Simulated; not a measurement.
Input file for the program:

Input:
```yaml
crystal:
  lattice:
    - [2.7138193816, 0.0, 0.0]
    - [0.0, 2.7138193816, 0.0]
    - [0.0, 0.0, 4.0999156349]
  atoms:
    - { symbol: Pt, position: [0.0, 0.0, 0.0] }
    - { symbol: W, position: [0.5, 0.5, 0.5] }
kpoints:
  mp_grid: { grid: [15, 15, 10] }
  band_path:
    path:
      - [[0.0, 0.0, 0.0], [0.0, 0.5, 0.0], [0.5, 0.5, 0.0], [0.0, 0.0, 0.0], [0.0, 0.0, 0.5], [0.0, 0.5, 0.5], [0.5, 0.5, 0.5], [0.0, 0.0, 0.5]]  # Γ-X-M-Γ-Z-R-A-Z
      - [[0.0, 0.5, 0.0], [0.0, 0.5, 0.5]]  # X-R
      - [[0.5, 0.5, 0.0], [0.5, 0.5, 0.5]]  # M-A
    npoints: 12
basis: { xc_grid: 2 }
hamiltonian:
  xc: pbesol
  pseudopotentials: { paw: { folder: ./paw }, kind: paw }
scf:
  n_extra_bands: 8
  convergence: { dr2_threshold: 0.0000000001 }
  occupations: { method: gaussian, width: 0.1 }
checkpoint: { write: metal.run }
output:
  forces: true
  stress: true
  eigenvalues: true
  cutoff_correction: 700 eV
  dos:
    e_range: [-15.0, 12.0]
    de: 0.05
    nscf_kmesh: { grid: [23, 23, 15] }
    projected: { site_lists: { cell: [Pt, W] } }
```

Output (shortened):

```
Pseudopotential: Pt, paw, valence charge 18
Pseudopotential: W, paw, valence charge 14
Functional definition: PBEsol
Crystal: 2 atoms, lattice volume = 30.195 Å³
Basis set: ecut = 420 eV, 601 PW (Γ), exchange–correlation on 40×40×60 points (8 copies of the dense FFT grid, shifted against one another)
Bands: 24, of which v1, the nominal top of the filled ones, is band 16 counted from 1 (15 counted from 0)
Symmetry: 16 space group operations
Space group: P4/mmm (ITA 123), of the structure as read, at distance tolerance 3.1e-5 Å
k-points: 216 of 2250
SCF iter   1: F=—  HF=-22644.833705 eV  |F-HF|=—  |Δ(HF+E_count)|=         —  Δρ=1.31e-1  dr2=7.93e0  ethr=3.10e-3  ⟨swp⟩=4.5  Hψ=20400  notcnv=0  defer=56
preconditioner: auto → none
SCF iter   2: F=—  HF=-22644.009486 eV  |F-HF|=—  |Δ(HF+E_count)|=   8.24e-1  Δρ=8.66e-2  dr2=3.97e0  ethr=3.10e-3  ⟨swp⟩=2.2  Hψ=8325  notcnv=0  defer=602
SCF iter   3: F=—  HF=-22643.373581 eV  |F-HF|=—  |Δ(HF+E_count)|=   6.36e-1  Δρ=1.21e-2  dr2=1.54e-2  ethr=3.10e-3  ⟨swp⟩=2.0  Hψ=7380  notcnv=0  defer=602
SCF iter   4: F=—  HF=-22643.370373 eV  |F-HF|=—  |Δ(HF+E_count)|=   3.21e-3  Δρ=2.26e-3  dr2=1.68e-3  ethr=4.80e-5  ⟨swp⟩=2.2  Hψ=9926  notcnv=0  defer=579
SCF iter   5: F=—  HF=-22643.369966 eV  |F-HF|=—  |Δ(HF+E_count)|=   4.07e-4  Δρ=4.51e-4  dr2=7.25e-5  ethr=5.24e-6  ⟨swp⟩=2.0  Hψ=6368  notcnv=0  defer=579
SCF iter   6: F=—  HF=-22643.369943 eV  |F-HF|=—  |Δ(HF+E_count)|=   2.29e-5  Δρ=6.90e-5  dr2=9.41e-7  ethr=2.27e-7  ⟨swp⟩=2.2  Hψ=6898  notcnv=0  defer=579
SCF iter   7: F=—  HF=-22643.369948 eV  |F-HF|=—  |Δ(HF+E_count)|=   4.68e-6  Δρ=1.54e-5  dr2=1.77e-8  ethr=2.94e-9  ⟨swp⟩=2.3  Hψ=7126  notcnv=0  defer=579
SCF iter   8: F=—  HF=-22643.369948 eV  |F-HF|=—  |Δ(HF+E_count)|=   6.62e-9  Δρ=1.05e-6  dr2=1.87e-10  ethr=5.55e-11  ⟨swp⟩=1.8  Hψ=6047  notcnv=0  defer=579
SCF iter   9: F=-22643.369948 eV  HF=-22643.369948 eV  |F-HF|=3.64e-12  |Δ(HF+E_count)|=  2.18e-11  Δρ=1.19e-7  dr2=2.18e-12  ethr=1.00e-12  ⟨swp⟩=9.1  Hψ=21034  notcnv=0
SCF 1 converged in 9 iterations: F = -22643.369948 eV  dr2 = 2.18e-12
NSCF: frozen V_eff on 111 k-points
NSCF: frozen V_eff on 624 k-points
SCF converged after 9 iterations
Free energy (F): -22643.369948 eV
Harris-Foulkes:  -22643.369948 eV  (|F-HF|=3.64e-12)
Internal energy: -22643.360726 eV  (E = F + TS)
E sigma→0 (E₀):  -22643.365337 eV
Entropy (-TS):   -0.009222 eV (-4.611 meV/atom)
Estimated correction to a cutoff of 700 eV: -0.003641 eV
Fermi energy:    23.915774 eV
--- Per-component energies (eV) ---
  E_band       = -205.579619
  E_kinetic    = 1018.632305
  E_local      = -2005.473378  (includes V_loc(G=0)·N_el)
  E_nonlocal   = 183.524753
  E_hartree    = 792.841159
  E_xc         = -497.967863
  E_vxc        = -503.453807  (∫ρ·V_xc dr)
  E_paw        = -17796.900141  (= ΣΔE_a)
  E_vpaw       = -484.493138  (= ΣTr[D̂ρ^β])
  E_aug_tail   = 0.001267  (compensation charges beyond the density's cutoff)
  E_ewald      = -4338.527716
  E_core_change = 0.508889  (= ΣΔE_core)
  E_smearing   = -0.009222  (= −TS)
  E_closure    = 0.000000  (closes the sum)
  Σ components = -22643.369948   (vs F -22643.369948, Δ=0.00e0)
  [band-id]    e_kinetic+e_local+e_nonlocal+2·e_hartree+e_vxc+e_vpaw+e_augmentation_tail = -205.579680   (vs E_band -205.579619, Δ=-6.18e-5)
--- Forces (eV/Å), atoms counted from 1 ---
  atom   1  Pt     0.00000000     0.00000000     0.00000000
  atom   2  W      0.00000000     0.00000000     0.00000000
  max |Σ_I F_I| component: 0.0 eV/Å
--- Stress (GPa, compression-positive) ---
        0.000390       0.000000       0.000000
        0.000000       0.000390       0.000000
        0.000000       0.000000      -0.002207
  P = ⅓ Tr σ = -0.0005 GPa (-0.005 kbar)
--- Band table (eV; the first three rows and the last of 216) ---
  k-point 0: bands = ["-75.6748", "-50.5285", "-29.8245", "-29.5979", "-29.5979", "-14.8260", "-14.2307", "-14.2307", "13.1703", "16.2825", "16.8513", "20.2888", "20.2888", "20.6699", "22.2985", "22.8203", "24.7805", "27.1585", "27.1585", "27.8401", …
  k-point 1: bands = ["-75.6748", "-50.5285", "-29.8241", "-29.5979", "-29.5979", "-14.8296", "-14.2310", "-14.2310", "13.3051", "16.3314", "16.8898", "20.3436", "20.3436", "20.5917", "22.3063", "22.5828", "24.4074", "26.9396", "26.9396", "27.8215", …
  k-point 2: bands = ["-75.6748", "-50.5286", "-29.8230", "-29.5978", "-29.5978", "-14.8390", "-14.2317", "-14.2317", "13.6982", "16.4555", "16.9973", "20.3822", "20.4971", "20.4971", "21.8656", "22.3269", "23.6583", "26.4028", "26.4028", "27.7727", …
  k-point 215: bands = ["-75.6451", "-50.3972", "-29.8784", "-29.8781", "-29.7605", "-15.0752", "-15.0745", "-14.6373", "17.2347", "18.5098", "18.5923", "18.6420", "20.2080", "20.5404", "20.9580", "23.8217", "24.5586", "29.7342", "30.2786", "32.4980", …
```

Cost: about 28 core-seconds (a rough figure) on shared cores.

The start of the workflow was typed in or built on a structure type; neither database checked (COD, Materials Project) lists it. Its standing as an ambient phase is unchecked. Symmetry was held in the PBEsol relaxation; of distortions, only those at the zone centre were tested. The run is not spin-polarised. Spin–orbit coupling is left out wherever it is not named.

Potentials: the earlier of the program's two PAW sets. The files were generated under PBE; for other functionals the program regenerates the frozen cores, and for LDA and PBEsol the local potential too.

The program is a plane-wave DFT code.
